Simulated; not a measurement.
**Question.** AlV2C in space group P6_3/mmc (No. 194; Al on 2c, V on 4f, C on 2a) is relaxed with LDA (plane waves, PAW). What lattice parameters of the conventional cell result?

**Answer.** a = 2.858 Å, c = 12.896 Å.

**Question.** Give the free coordinates with the occupied sites.

**Answer.** In one choice of origin and axes:

```csv
atom,site,symmetry,x,y,z
Al,2c,-6m2,0.3333,0.6667,0.2500
V,4f,3m.,0.6667,0.3333,0.0854
C,2a,-3m.,0.0000,0.0000,0.0000
```

**Question.** Is it a metal or does it have a gap at this level?

**Answer.** No gap at this level.

The LDA relaxation kept the symmetry of its start. No spin polarisation was allowed.

Potentials: the later of the program's two PAW sets.
